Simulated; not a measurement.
Task: Monolayer Mo2CCl2 (M2XT2 MXene (fcc sites)-type, P-3m1 in the vacuum cell, 5 atoms) is relaxed with plane-wave PAW r²SCAN+D4. What in-plane lattice and thickness result?

Result: a = 3.349 Å; 5.36 Å between the outermost nuclei.

Band gap: 0.22 eV (indirect). Valence-band maximum: at Γ. Conduction-band minimum: on the K–Γ line, 62 % of the way from K. Electron affinity (Kohn–Sham): 4.38 eV. Electron effective mass, in the valley on the K–Γ line, 62 % of the way from K: 0.82 along x, 0.98 along y (mₑ; x runs along a lattice vector, and the valley computed lies oblique to both axes, so these are not its lightest and heaviest masses). Gap with spin–orbit coupling: 0.23 eV. HSE06 gap on the r²SCAN+D4 cell: 0.69 eV. HSE06 ionisation potential: 4.83 eV. Bader charges: Cl -0.60, Mo +1.32, C -1.43 e.

The layer was typed in or built on a layer type; whether it exists free-standing was not checked. The cell was relaxed with r²SCAN+D4 under the symmetry of its start; its stability against distortions is not shown here. No spin polarisation was allowed. Scalar-relativistic: spin–orbit coupling is off unless named, which matters more the heavier the elements.

Potentials: the later of the program's two PAW sets.
